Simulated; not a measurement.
The relaxed structure here is a generated cell of Hf: the first start was made by placing the elements on the sites of a structure type, and the end was not matched to a known phase here, so it may be hypothetical. Known forms of Hf include space group No. 194.

The end point of a relaxation of Hf. Method: r2SCAN (plane waves to 500 eV, PAW, scalar-relativistic).

```xyz
2
Lattice="0.0000 2.7639 5.1399 1.5646 0.0000 5.1399 1.5646 2.7639 0.0000" Properties=species:S:1:pos:R:3 pbc="T T T"
Hf     0.7823     1.3820     2.5700
Hf     0.0000     0.0000     0.0000
```

Determine the symmetry and give the standard cell with its independent sites.

Space group Fddd, origin choice 1 (No. 70); a = 3.1292 Å, b = 5.5278 Å, c = 10.2799 Å, α = 90.00°, β = 90.00°, γ = 90.00°

```tsv
atom	site	symmetry	x	y	z
Hf	8a	222	0.0000	0.0000	0.0000
```

This is the AFLOW prototype A_oF8_70_a.

Give the shortest distances between elements (the closest pairs, up to four, under 3.6 Å).

Hf–Hf 3.02 Å.

```json
{
  "volume_per_atom": "22.23 Å³",
  "band_gap": "zero (metallic)",
  "Density of states at the Fermi level": "about 1.6 states/eV/atom (0.05 eV Fermi–Dirac broadening, 18×18×18 k-mesh)"
}
```

No spin polarisation in the result.

The run could not lose the symmetry of its start, so the end can be a saddle point.

All atoms sit on sites fixed by symmetry, so only the cell could relax.
